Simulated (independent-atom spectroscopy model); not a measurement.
**TiSnP₂O₈: electron backscattering and penetration**

Material: TiSnP₂O₈, density 3.425 g/cm³ (from a DFT-relaxed cell). Monte Carlo simulation with 6000 electron tracks, free-atom Dirac elastic cross sections and the Joy-Luo stopping power; no straggling, secondaries or channelling.

Input settings:

```yaml
task: "sem"
elements: ["Ti", "Sn", "P", "O"]
counts: [1, 1, 2, 8]
density: 3.425   # g/cm^3
beam_energy: [3, 15, 20]   # keV
tilt: 60   # deg
```

Beam tilt 60° from the normal.

| beam (keV) | backscatter coefficient | mean exit energy / beam energy | depth holding 99 % of tracks (nm) | median deposition depth (nm) | radius holding 90 % of exits (nm) |
| --- | --- | --- | --- | --- | --- |
| 3 | 0.41 | 0.71 | 100 | 25 | 71 |
| 15 | 0.44 | 0.74 | 1400 | 380 | 960 |
| 20 | 0.45 | 0.75 | 2300 | 620 | 1600 |

Run: 0.72 s of CPU time on 1 thread of Intel(R) Xeon(R) Processor @ 2.60GHz (shared host), peak memory 0.87 GiB.
